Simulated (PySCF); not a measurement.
**What different calculations give for H4OSe2Si (SMILES [SiH3]O[Se][SeH])**

| quantity | value | level | conditions |
|---|---|---|---|
| highest occupied level | -9.70 eV | HF/def2-TZVP, PySCF | [1] |
| highest occupied level | -5.70 eV | PBE/def2-TZVP, PySCF | [1] |
| highest occupied level | -9.24 eV | ωB97X/def2-TZVP, PySCF | [1] |
| orbital gap | 11.60 eV | HF/def2-TZVP, PySCF | [1] |
| orbital gap | 3.31 eV | PBE/def2-TZVP, PySCF | [1] |
| orbital gap | 9.80 eV | ωB97X/def2-TZVP, PySCF | [1] |

[1] gas phase, geometry PBE0-D3(BJ)/def2-SVP.

Read each number with its level of theory.
